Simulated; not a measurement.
CdO:
```
CELL_PARAMETERS angstrom
      0.00000     2.35402     2.35402
      2.35402     0.00000     2.35402
      2.35402     2.35402     0.00000
ATOMIC_POSITIONS crystal
  Cd 0.00000 0.00000 0.00000
  O  0.50000 0.50000 0.50000
```

r²SCAN (plane waves, PAW) gives a gap of 0.08 eV without spin–orbit coupling, maximum at L, minimum at Γ.

### Question
What happens when spin–orbit coupling is switched on?

### Answer
The gap falls by 0.02 eV, to 0.06 eV; maximum at L, minimum at Γ.

### Question
Give the electron effective mass with spin–orbit coupling.

### Answer
0.14 mₑ (isotropic).

### Question
Give the hole effective mass with spin–orbit coupling.

### Answer
0.59, 0.59, 1.6 mₑ (principal values).

### Question
Give the Z2 indices of the occupied bands with spin–orbit coupling.

### Answer
0;(000).

Space group Fm-3m (rock salt). The r²SCAN relaxation kept the symmetry of its start; phonons on a q-mesh show no instability.

Potentials: the earlier of the program's two PAW sets.
